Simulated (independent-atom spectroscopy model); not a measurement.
## X-ray reflectivity of Pd / CuO / SrTiO₃

Calculated: specular X-ray reflectivity by Parratt recursion with Névot-Croce roughness and Henke factors; no beam divergence or background; θ is the grazing angle of incidence, not 2θ. Photon energy 8047.8 eV; layers from the top.

```
 layer  density (g/cm³)  thickness (nm)  roughness of its top (nm)
    Pd            10.43            3.55                       0.38
   CuO             5.96            3.52                       0.73
SrTiO₃             5.12       substrate                       0.53
```

| θ (°) | log₁₀ R |
| --- | --- |
| 0.1 | -0.02 |
| 0.15 | -0.03 |
| 0.2 | -0.04 |
| 0.25 | -0.06 |
| 0.3 | -0.10 |
| 0.35 | -0.37 |
| 0.4 | -0.59 |
| 0.45 | -0.79 |
| 0.5 | -0.97 |
| 0.55 | -1.15 |
| 0.6 | -1.32 |
| 0.65 | -1.48 |
| 0.7 | -1.64 |
| 0.75 | -1.78 |
| 0.8 | -1.93 |
| 0.85 | -2.07 |
| 0.9 | -2.21 |
| 0.95 | -2.36 |
| 1 | -2.53 |
| 1.05 | -2.70 |
| 1.1 | -2.88 |
| 1.15 | -3.07 |
| 1.2 | -3.26 |
| 1.25 | -3.42 |
| 1.3 | -3.53 |
| 1.35 | -3.59 |
| 1.4 | -3.62 |
| 1.45 | -3.63 |
| 1.5 | -3.65 |
| 1.55 | -3.67 |
| 1.6 | -3.71 |
| 1.65 | -3.77 |
| 1.7 | -3.83 |
| 1.75 | -3.90 |
| 1.8 | -3.97 |
| 1.85 | -4.05 |
| 1.9 | -4.12 |
| 1.95 | -4.19 |
| 2 | -4.26 |
| 2.05 | -4.33 |

The reflectivity stays below one half from 0.35° on. Away from its ends the grid shows no minima deeper than 0.02 in log₁₀ R, and log₁₀ R is -4.3 at 2.05°.
